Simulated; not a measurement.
LiYSe2:
Space group R-3m, hexagonal axes (No. 166); a = 4.062 Å, b = 4.062 Å, c = 19.477 Å, α = 90.00°, β = 90.00°, γ = 120.00°

```json
[
 {"atom": "Li", "site": "3b", "symmetry": "-3m", "x": "0.0000", "y": "0.0000", "z": "0.5000"},
 {"atom": "Y", "site": "3a", "symmetry": "-3m", "x": "0.0000", "y": "0.0000", "z": "0.0000"},
 {"atom": "Se", "site": "6c", "symmetry": "3m", "x": "0.0000", "y": "0.0000", "z": "0.2494"}
]
```
(The calculation used a cell of 4 atoms; values per cell refer to that cell.)

Relaxed at zero pressure with r²SCAN in a plane-wave PAW code.

Task: The volume is lowered by 9 % and shape and atoms relax at that volume. What pressure results, and how do the axes share the change?

Result: 5.1 GPa; a -2.6 %, b -2.6 %, c -4.1 %; the energy rises by 30 meV/atom.

Task: The gap sampled on the k-mesh is 1.99 eV before. And after?

Result: 1.57 eV.

Task: Give the new structure.

Result: 
Space group R-3m, hexagonal axes (No. 166); a = b = 3.958 Å, c = 18.672 Å, α = β = 90.00°, γ = 120.00°

```json
[
 {"atom": "Li", "site": "3b", "symmetry": "-3m", "x": "0.0000", "y": "0.0000", "z": "0.5000"},
 {"atom": "Y", "site": "3a", "symmetry": "-3m", "x": "0.0000", "y": "0.0000", "z": "0.0000"},
 {"atom": "Se", "site": "6c", "symmetry": "3m", "x": "0.0000", "y": "0.0000", "z": "0.2459"}
]
```

The phase is kept; no other phase was compared at this pressure.

The first step of the workflow began from a Materials Project structure, measured or hypothetical; the Crystallography Open Database copy checked does not list it. With Li and Y taken as one species the cell is a slightly distorted form of cubic rocksalt (Fm-3m), so it may be an ordered model of a mixed-site phase. Whether it is the stable phase at ambient conditions was not checked. Symmetry was held in the r²SCAN relaxation; whether a distortion lowers the energy is not shown. No spin polarisation was allowed. Spin–orbit coupling is left out wherever it is not named.

Potentials: the later of the program's two PAW sets.
